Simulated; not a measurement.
An unnamed-code run. Input:

Unnamed-code input:
```yaml
crystal:
  lattice:
    - [2.4529845732, 0.0, 0.0]
    - [-1.2264922866, 2.1243469555, 0.0]
    - [0.0, 0.0, 6.766565446]
  atoms:
    - { symbol: C, position: [0.0, 0.0, 0.25] }
    - { symbol: C, position: [0.0, 0.0, 0.75] }
    - { symbol: C, position: [0.3333333333, 0.6666666667, 0.25] }
    - { symbol: C, position: [0.6666666667, 0.3333333333, 0.75] }
kpoints:
  mp_grid: { grid: [19, 19, 6] }
  band_path:
    path:
      - [[0.0, 0.0, 0.0], [0.5, 0.0, 0.0], [0.3333333333, 0.3333333333, 0.0], [0.0, 0.0, 0.0], [0.0, 0.0, 0.5], [0.5, 0.0, 0.5], [0.3333333333, 0.3333333333, 0.5], [0.0, 0.0, 0.5]]  # Γ-M-K-Γ-A-L-H-A
      - [[0.5, 0.0, 0.5], [0.5, 0.0, 0.0]]  # L-M
      - [[0.3333333333, 0.3333333333, 0.5], [0.3333333333, 0.3333333333, 0.0]]  # H-K
    npoints: 12
hamiltonian:
  xc: r2scan
  dispersion: d4
  pseudopotentials: { paw: { folder: ./paw }, kind: paw }
scf:
  n_extra_bands: 8
  convergence: { dr2_threshold: 0.0000000001 }
  occupations: { method: gaussian, width: 0.05 }
checkpoint: { write: metal.run }
output:
  forces: true
  stress: true
  eigenvalues: true
  cutoff_correction: 700 eV
  dos:
    e_range: [-15.0, 12.0]
    de: 0.05
    nscf_kmesh: { grid: [29, 29, 9] }
    projected: { site_lists: { cell: [C] } }
```

Output (shortened):

```
Pseudopotentials: kind: paw
Pseudopotential: C, paw, valence charge 4
Functional definition: r2SCAN
Crystal: 4 atoms, lattice volume = 35.261 Å³
Basis set: ecut = 500 eV, 919 PW (Γ), exchange–correlation on 72×72×200 points (64 copies of the dense FFT grid, shifted against one another)
Bands: 16, of which v1, the nominal top of the filled ones, is band 8 counted from 1 (7 counted from 0)
Symmetry: 24 space group operations
Space group: P63/mmc (ITA 194), of the structure as read, at distance tolerance 3.3e-5 Å
k-points: 160 of 2166
PAW frozen core: C, regenerated for the run's functional
Initial density: superposition of atomic densities (chi_scale 0.1, normalization cell)
Initial wavefunctions: pseudopotential atomic-orbital guess
Eigensolver: davidson
Functional: x = r2scan, c = r2scan; τ floored in thin density (d = 2e-4 eV/Å³)
SCF iter   1: F=—  HF=-1008.656090 eV  |F-HF|=—  |Δ(HF+E_count)|=         —  Δρ=1.26e-1  dr2=4.71e0  dr2_τ=1.18e0  ethr=3.10e-3  ⟨swp⟩=6.1  Hψ=13697  notcnv=0  defer=18
all-band conjugate gradients solve this SCF's bands
preconditioner: auto → none
SCF iter   2: F=—  HF=-1007.014324 eV  |F-HF|=—  |Δ(HF+E_count)|=    1.64e0  Δρ=4.90e-2  dr2=4.81e-1  dr2_τ=1.39e-2  ethr=3.10e-3  ⟨swp⟩=2.7  Hψ=6172  notcnv=0  defer=444
SCF iter   3: F=—  HF=-1006.962165 eV  |F-HF|=—  |Δ(HF+E_count)|=   5.22e-2  Δρ=9.23e-3  dr2=9.47e-3  dr2_τ=1.19e-3  ethr=3.01e-3  ⟨swp⟩=2.9  Hψ=4893  notcnv=0  defer=446
SCF iter   4: F=—  HF=-1006.967479 eV  |F-HF|=—  |Δ(HF+E_count)|=   5.31e-3  Δρ=5.42e-4  dr2=7.21e-5  dr2_τ=1.55e-5  ethr=5.92e-5  ⟨swp⟩=2.5  Hψ=4071  notcnv=0  defer=441
SCF iter   5: F=—  HF=-1006.967491 eV  |F-HF|=—  |Δ(HF+E_count)|=   1.21e-5  Δρ=2.07e-4  dr2=1.06e-5  dr2_τ=1.66e-6  ethr=4.51e-7  ⟨swp⟩=2.2  Hψ=3398  notcnv=0  defer=441
SCF iter   6: F=—  HF=-1006.967489 eV  |F-HF|=—  |Δ(HF+E_count)|=   2.25e-6  Δρ=7.96e-5  dr2=9.20e-7  dr2_τ=1.44e-7  ethr=6.62e-8  ⟨swp⟩=2.6  Hψ=3524  notcnv=0  defer=441
SCF iter   7: F=—  HF=-1006.967489 eV  |F-HF|=—  |Δ(HF+E_count)|=   1.95e-7  Δρ=8.17e-6  dr2=6.90e-9  dr2_τ=7.22e-10  ethr=5.75e-9  ⟨swp⟩=2.5  Hψ=3506  notcnv=0  defer=441
SCF iter   8: F=—  HF=-1006.967489 eV  |F-HF|=—  |Δ(HF+E_count)|=   6.75e-9  Δρ=1.09e-6  dr2=1.41e-10  dr2_τ=3.29e-11  ethr=4.31e-11  ⟨swp⟩=2.2  Hψ=3385  notcnv=0  defer=441
SCF iter   9: F=-1006.967489 eV  HF=-1006.967489 eV  |F-HF|=1.36e-12  |Δ(HF+E_count)|=  9.25e-11  Δρ=1.56e-7  dr2=2.52e-12  dr2_τ=4.66e-13  ethr=1.00e-12  ⟨swp⟩=10.2  Hψ=12698  notcnv=0
SCF 1 converged in 9 iterations: F = -1006.967489 eV  dr2 = 2.52e-12
NSCF: frozen V_eff on 111 k-points
NSCF: frozen V_eff on 425 k-points
SCF converged after 9 iterations
Free energy (F): -1006.967489 eV
Harris-Foulkes:  -1006.967489 eV  (|F-HF|=1.36e-12)
Internal energy: -1006.967489 eV  (E = F + TS)
E sigma→0 (E₀):  -1006.967489 eV
Estimated correction to a cutoff of 700 eV: -0.005833 eV
Fermi energy:    7.021069 eV
--- Per-component energies (eV) ---
  E_band       = -44.728368
  E_kinetic    = 355.008415
  E_local      = -595.768172  (includes V_loc(G=0)·N_el)
  E_nonlocal   = 92.534236
  E_hartree    = 187.831452
  E_xc         = -184.914049
  E_vxc        = -254.777126  (∫ρ·V_xc dr)
  E_paw        = -406.626932  (= ΣΔE_a)
  E_vpaw       = -31.580359  (= ΣTr[D̂ρ^β])
  E_aug_tail   = 0.000002  (compensation charges beyond the density's cutoff)
  E_vtau       = 14.191721  (kinetic-family band-sum trace: ∫τ·v_τ [+ j·A + Jᵃ·Aᵃ] dr)
  E_ewald      = -454.629475
  E_disp       = -0.303871  (pairwise vdW)
  E_core_change = -0.099096  (= ΣΔE_core)
  E_smearing   =  0.000000  (= −TS)
  E_closure    =  0.000000  (closes the sum)
  Σ components = -1006.967489   (vs F -1006.967489, Δ=0.00e0)
  [band-id]    e_kinetic+e_local+e_nonlocal+2·e_hartree+e_vxc+e_vpaw+e_augmentation_tail+e_vtau = -44.728378   (vs E_band -44.728368, Δ=-9.59e-6)
--- Forces (eV/Å), atoms counted from 1 ---
  atom   1  C      0.00000000     0.00000000     0.00000000
  atom   2  C      0.00000000     0.00000000     0.00000000
  atom   3  C      0.00000000     0.00000000     0.00000000
  atom   4  C      0.00000000     0.00000000     0.00000000
  max |Σ_I F_I| component: 1.48e-16 eV/Å
--- Stress (GPa, compression-positive) ---
        0.024568       0.000000       0.000000
        0.000000       0.024568       0.000000
        0.000000       0.000000      -0.029773
  P = ⅓ Tr σ = 0.0065 GPa (0.065 kbar)
  The stress holds the Pulay correction. Without it, at fixed plane waves, as pw.x and ABINIT print it: P = -0.0262 GPa
  The stress includes an estimate of the error left by incomplete SCF convergence (largest component 0.0000 GPa).
--- Band table (eV; the first three rows and the last of 160) ---
  k-point 0: bands = ["-14.0293", "-13.7518", "-2.0612", "-0.1299", "3.7508", "3.7508", "3.7682", "3.7682", "11.3096", "15.7597", "15.7597", "15.8102", "15.8102", "17.8664", "19.4265", "19.6429"]
  k-point 1: bands = ["-14.0117", "-13.7715", "-1.9515", "-0.2874", "3.7520", "3.7520", "3.7670", "3.7670", "11.6551", "15.7630", "15.7630", "15.8067", "15.8067", "17.1598", "19.4366", "19.6228"]
  k-point 2: bands = ["-13.9629", "-13.8243", "-1.6414", "-0.6898", "3.7551", "3.7551", "3.7638", "3.7638", "12.6159", "15.6445", "15.7720", "15.7720", "15.7972", "15.7972", "19.4684", "19.5741"]
  k-point 159: bands = ["-7.0218", "-7.0218", "-6.1460", "-6.1460", "-4.0856", "-4.0856", "6.4240", "6.4240", "7.5339", "7.5339", "17.6001", "17.6001", "21.2781", "21.2781", "22.0607", "22.0607"]
  band table: 16 of 16 bands, residual norms ≤ 1.0e-3 eV
```

Cost: roughly 13 core-seconds on shared cores.

Space group P6_3/mmc (graphite). The r²SCAN+D4 relaxation kept the symmetry of its start; of distortions, only those at the zone centre were tested.

Potentials: the earlier of the program's two PAW sets. The files were generated under PBE; for other functionals the program regenerates the frozen cores, and for LDA and PBEsol the local potential too.

The unnamed code is a plane-wave DFT program.
